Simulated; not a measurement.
Input file for the program:

Input:
```yaml
crystal:
  lattice:
    - [0.0, 2.1784534577, 2.1784534577]
    - [2.1784534577, 0.0, 2.1784534577]
    - [2.1784534577, 2.1784534577, 0.0]
  atoms:
    - { symbol: Si, position: [0.25, 0.25, 0.25] }
    - { symbol: C, position: [0.0, 0.0, 0.0] }
kpoints:
  mp_grid: { grid: [11, 11, 11] }
basis: { xc_grid: 2 }
hamiltonian:
  xc: pbesol
  pseudopotentials: { paw: { folder: ./paw }, kind: paw }
scf:
  occupations: { method: gaussian, width: 0.01 }
relax:
  f_tol: 0.002
  max_steps: 60
  cell: { stress_tol: 0.03 }
output: { eigenvalues: true }
```

Output (shortened):

```
Pseudopotential: Si, paw, valence charge 4
Pseudopotential: C, paw, valence charge 4
Functional definition: PBEsol
Crystal: 2 atoms, lattice volume = 20.676 Å³
Basis set: ecut = 420 eV, 411 PW (Γ), exchange–correlation on 48×48×48 points (8 copies of the dense FFT grid, shifted against one another)
Bands: 8, of which v1, the nominal top of the filled ones, is band 4 counted from 1 (3 counted from 0)
Symmetry: 24 space group operations
Space group: F-43m (ITA 216), of the structure as read, at distance tolerance 2.7e-5 Å
k-points: 56 of 1331 (time reversal used)
SCF iter   1: F=—  HF=-870.140085 eV  |F-HF|=—  |Δ(HF+E_count)|=         —  Δρ=1.33e-1  dr2=4.49e0  ethr=3.10e-3  ⟨swp⟩=6.0  Hψ=3818  notcnv=0
preconditioner: auto → none
SCF iter   2: F=—  HF=-868.793508 eV  |F-HF|=—  |Δ(HF+E_count)|=    1.35e0  Δρ=4.80e-2  dr2=2.95e-1  ethr=3.10e-3  ⟨swp⟩=3.1  Hψ=1555  notcnv=0
SCF iter   3: F=—  HF=-868.715135 eV  |F-HF|=—  |Δ(HF+E_count)|=   7.84e-2  Δρ=1.88e-2  dr2=3.74e-2  ethr=3.10e-3  ⟨swp⟩=2.4  Hψ=920  notcnv=0
SCF iter   4: F=—  HF=-868.709216 eV  |F-HF|=—  |Δ(HF+E_count)|=   5.92e-3  Δρ=1.42e-3  dr2=2.44e-4  ethr=4.67e-4  ⟨swp⟩=2.0  Hψ=667  notcnv=0
SCF iter   5: F=—  HF=-868.709294 eV  |F-HF|=—  |Δ(HF+E_count)|=   7.75e-5  Δρ=1.74e-4  dr2=2.08e-6  ethr=3.05e-6  ⟨swp⟩=2.6  Hψ=786  notcnv=0
SCF iter   6: F=—  HF=-868.709298 eV  |F-HF|=—  |Δ(HF+E_count)|=   4.05e-6  Δρ=4.65e-5  dr2=2.06e-7  ethr=1.25e-9  ⟨swp⟩=6.6  Hψ=2512  notcnv=0
SCF iter   7: F=-868.709298 eV  HF=-868.709298 eV  |F-HF|=1.11e-9  |Δ(HF+E_count)|=   5.87e-8  Δρ=6.69e-6  dr2=3.88e-9  ethr=1.25e-9  ⟨swp⟩=4.0  Hψ=1342  notcnv=0
SCF 1 converged in 7 iterations: F = -868.709298 eV  dr2 = 3.88e-9
relax step   1: F+E_penalty+E_count = -868.70929766 eV  Δ(F+E_penalty+E_count) = +0.000e0 eV  max|allowed force component| = 3.146e-16 eV/Å  Δτ_max = 0.0000 Å  P = +0.000 GPa  Ω = 20.676 Å³  (7 SCF iters, dr2 threshold 1.00e-7 eV, accepted)
Crystal: 2 atoms, lattice volume = 20.676 Å³
iter 1 solved again at ethr=6.74e-8 eV; its pass at ethr=3.10e-3 eV (dr2=5.39e-6 eV) is discarded
SCF iter   1: F=—  HF=-868.709296 eV  |F-HF|=—  |Δ(HF+E_count)|=         —  Δρ=6.79e-6  dr2=4.09e-9  ethr=6.74e-8  ⟨swp⟩=3.1  Hψ=5378  notcnv=0
preconditioner: auto → none
SCF iter   2: F=—  HF=-868.709298 eV  |F-HF|=—  |Δ(HF+E_count)|=   1.68e-6  Δρ=2.95e-6  dr2=7.44e-10  ethr=5.12e-11  ⟨swp⟩=2.4  Hψ=685  notcnv=0
SCF iter   3: F=—  HF=-868.709298 eV  |F-HF|=—  |Δ(HF+E_count)|=  3.66e-11  Δρ=9.88e-7  dr2=1.49e-10  ethr=9.30e-12  ⟨swp⟩=2.1  Hψ=660  notcnv=0
SCF iter   4: F=-868.709298 eV  HF=-868.709298 eV  |F-HF|=3.41e-13  |Δ(HF+E_count)|=  3.94e-11  Δρ=1.28e-7  dr2=1.53e-12  ethr=1.00e-12  ⟨swp⟩=4.1  Hψ=1930  notcnv=0
SCF 2 converged in 4 iterations: F = -868.709298 eV  dr2 = 1.53e-12
relax step   2: F+E_penalty+E_count = -868.70929766 eV  Δ(F+E_penalty+E_count) = -3.620e-10 eV  max|allowed force component| = 2.961e-16 eV/Å  Δτ_max = 0.0000 Å  P =  0.000 GPa  Ω = 20.676 Å³  stress off target by 3.61e-5 GPa  SCF on the basis re-selected at …
basis re-selected at this cell: Δ(F+E_penalty+E_count) = -3.620e-10 eV, ΔP =  0.000 GPa vs the last step
the relaxation is at rest under the 24 symmetry operations that the run kept from its start: a minimum is not shown …
SCF converged after 4 iterations
Stability not checked: this state was not tested for a lower state beside it, because too few of the mixer's solves of this state at the end of the SCF gave a …
Free energy (F): -868.709298 eV
Harris-Foulkes:  -868.709298 eV  (|F-HF|=3.41e-13)
Internal energy: -868.709298 eV  (E = F + TS)
E sigma→0 (E₀):  -868.709298 eV
Fermi energy:    10.100342 eV
--- Per-component energies (eV) ---
  E_band       = 28.118755
  E_kinetic    = 132.921589
  E_local      = -94.815248  (includes V_loc(G=0)·N_el)
  E_nonlocal   = 45.379182
  E_hartree    = 31.298357
  E_xc         = -104.791819
  E_vxc        = -108.491136  (∫ρ·V_xc dr)
  E_paw        = -593.898840  (= ΣΔE_a)
  E_vpaw       = -9.472401  (= ΣTr[D̂ρ^β])
  E_aug_tail   = 0.000049  (compensation charges beyond the density's cutoff)
  E_ewald      = -284.855228
  E_core_change = 0.052661  (= ΣΔE_core)
  E_smearing   =  0.000000  (= −TS)
  E_closure    =  0.000000  (closes the sum)
  Σ components = -868.709298   (vs F -868.709298, Δ=0.00e0)
  [band-id]    e_kinetic+e_local+e_nonlocal+2·e_hartree+e_vxc+e_vpaw+e_augmentation_tail = 28.118747   (vs E_band 28.118755, Δ=-7.54e-6)
--- Forces (eV/Å), atoms counted from 1 ---
  atom   1  Si     0.00000000     0.00000000     0.00000000
  atom   2  C      0.00000000     0.00000000     0.00000000
  max |Σ_I F_I| component: 7.40e-17 eV/Å
--- Stress (GPa, compression-positive) ---
       -0.000036       0.000000       0.000000
        0.000000      -0.000036       0.000000
        0.000000       0.000000      -0.000036
  P = ⅓ Tr σ =  0.0000 GPa ( 0.000 kbar)
--- Band table (eV; the first three rows and the last of 56) ---
  k-point 0: bands = ["-6.0022", "9.4298", "9.4298", "9.4298", "15.5978", "16.6750", "16.6750", "16.6750"]
  k-point 1: bands = ["-5.8400", "8.5729", "9.3168", "9.3168", "15.8479", "16.8786", "16.8813", "16.8813"]
  k-point 2: bands = ["-5.3589", "6.7016", "9.0465", "9.0465", "15.6415", "17.2384", "17.2384", "17.9090"]
  k-point 55: bands = ["-0.7918", "2.3614", "4.0781", "5.2652", "14.3451", "18.0669", "19.2651", "19.7713"]
--- Relaxed structure (1 steps of the walk, 1 accepted, 1 SCFs on fresh bases) ---
  F+E_penalty+E_count = -868.70929766 eV   max|allowed force component| = 2.961e-16 eV/Å   (the final SCF, on the basis selected at the relaxed cell)
  cell:  # Å, volume = 20.6764 Å³
    - [0.0, 2.1784534577, 2.1784534577]
    - [2.1784534577, 0.0, 2.1784534577]
    - [2.1784534577, 2.1784534577, 0.0]
  atoms:
    - { symbol: Si, position: [0.24999999999999997, 0.24999999999999997, 0.24999999999999997] }
    - { symbol: C, position: [0.0, 0.0, 0.0] }
```

Cost: around 1.8 core-seconds (rough) on shared cores.

The cell was relaxed with PBEsol under the symmetry of its start.

Potentials: the earlier of the program's two PAW sets. The files were generated under PBE; for other functionals the program regenerates the frozen cores, and for LDA and PBEsol the local potential too.

The program is a plane-wave DFT code.
